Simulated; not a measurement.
ThGe in the CsCl-type structure

Method: PBEsol, scalar-relativistic; no spin polarisation; PAW, 420 eV, Γ-centred 8×8×8 mesh, 0.05 eV Gaussian smearing; PAW files: the program's generated set soft_2.

```xyz
2
Lattice="3.6297 0.0000 0.0000 0.0000 3.6297 0.0000 0.0000 0.0000 3.6297" Properties=species:S:1:pos:R:3 pbc="T T T"
Th    0.0000    0.0000    0.0000
Ge    1.8149    1.8149    1.8149
```

This is a trial structure; measured cells of the compound in the Crystallography Open Database are in space group Fm-3m (rock salt).

The cell above was scaled in volume, its shape and atoms being fixed by the lattice's symmetry. Energies are counted from the cell above.

The cell is relaxed to zero pressure at this level.

```tsv
V (Å³/atom)	ΔE (meV/atom)	P from the stress (GPa)
22.954	11.29	3.94
23.432	2.69	1.86
23.910	0.00	-0.04
24.388	2.75	-1.77
24.867	10.45	-3.34
```

Problem. Do the energies and the pressures agree? Compare −ΔE/ΔV between neighbouring points (1 meV/Å³ = 0.1602 GPa) with the mean of their pressures.

Solution. 
```tsv
interval (Å³/atom)	−ΔE/ΔV (GPa)	mean P (GPa)
22.95 to 23.43	2.9	2.9
23.43 to 23.91	0.9	0.9
23.91 to 24.39	-0.9	-0.9
24.39 to 24.87	-2.6	-2.6
```
They differ by 0.02 GPa at most.

Problem. What do the two routes give for V0, B0 and B0′?

Solution. A third-order Birch–Murnaghan fit of the energies: V0 = 23.90 Å³/atom, B0 = 91 GPa, B0′ = 3.4. A polynomial of P in ln V, with B = −dP/d ln V at P = 0: V0 = 23.90 Å³/atom, B0 = 91 GPa, B0′ = 3.6.

B0·V0 = 90.9 GPa × 23.90 Å³ = 13.56 eV/atom sets the scale: near the minimum ΔE ≈ ½ B0 V0 x², with x = V/V0 − 1, and a pressure of 0.9 GPa squeezes the volume by about 1 %. At the ends of the curve: x = −4.0 % predicts 10.6 meV/atom and the run gives 11.3; x = +4.0 % predicts 11.1 meV/atom and the run gives 10.5. The lopsidedness is anharmonic: atoms resist being pushed together more than being pulled apart.

These numbers lack spin–orbit coupling. A displaced or strained copy of the relaxed cell lay 2.3 meV/atom lower, so the structure isn't a true minimum at this level, unless the mesh, which matters in a metal, makes it so.

Cost: 6 of the runs behind this (PBEsol single point; inputs of 2 atoms) took 0.59 to 1.8 s of wall time each (median 0.93 s), on 4 threads (processor not recorded). The program was a development build.
